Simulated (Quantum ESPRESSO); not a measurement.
```
CELL_PARAMETERS angstrom
      4.86191     0.00000     0.00000
      0.00000     7.82470     0.00000
     -2.92333     0.00000     7.30697
ATOMIC_POSITIONS crystal
  Li 0.57069 0.96477 0.32434
  Li 0.42931 0.03523 0.67566
  Li 0.42931 0.46477 0.17566
  Li 0.57069 0.53523 0.82434
  Al 0.13975 0.70216 0.43231
  Al 0.86025 0.29784 0.56769
  Al 0.86025 0.20216 0.06769
  Al 0.13975 0.79784 0.93231
  H  0.18243 0.59904 0.26431
  H  0.81757 0.40096 0.73569
  H  0.81757 0.09904 0.23569
  H  0.18243 0.90096 0.76431
  H  0.35380 0.87201 0.47777
  H  0.64620 0.12799 0.52223
  H  0.64620 0.37201 0.02223
  H  0.35380 0.62799 0.97777
  H  0.23820 0.58259 0.61422
  H  0.76180 0.41741 0.38578
  H  0.76180 0.08259 0.88578
  H  0.23820 0.91741 0.11422
  H  0.79812 0.76402 0.37238
  H  0.20188 0.23598 0.62762
  H  0.20188 0.26402 0.12762
  H  0.79812 0.73598 0.87238
```
Geometry: a computed entry of the Materials Project; it was not checked against measured cells. It is LiAlH4 in P2₁/c; whether this form has been observed was not checked. Stability against distortions was not tested.

A lattice sum over point charges, one formal value an element (Li +1, Al +3, H -1), with no Sternheimer factor, costs far less than a self-consistent run. Taken along the main axis of each site's self-consistent tensor, it gives:

```csv
site,"V along that axis, point charges (a.u.)"
"Al (atoms 5, 6, 7, 8)",0.001
"H1 (atoms 9, 10, 11, 12)",0.203
"H2 (atoms 13, 14, 15, 16)",0.179
"H3 (atoms 17, 18, 19, 20)",0.191
"H4 (atoms 21, 22, 23, 24)",0.203
```

### Question
How do the values of PBE PAW (JTH datasets; density from pw.x of a modified build of Quantum ESPRESSO, gradients reconstructed from it by a script) compare?

### Answer
```
site  Vzz, PAW (a.u.)  PAW over point charges
----  ---------------  ----------------------
Al              0.097                       –
H1              0.111                     0.5
H2              0.094                     0.5
H3              0.108                     0.6
H4              0.109                     0.5
```
  Cores are frozen. Against all-electron runs on small test molecules, this scheme's |Vzz| missed by −7 % on Al, −3 to +1 % on H.
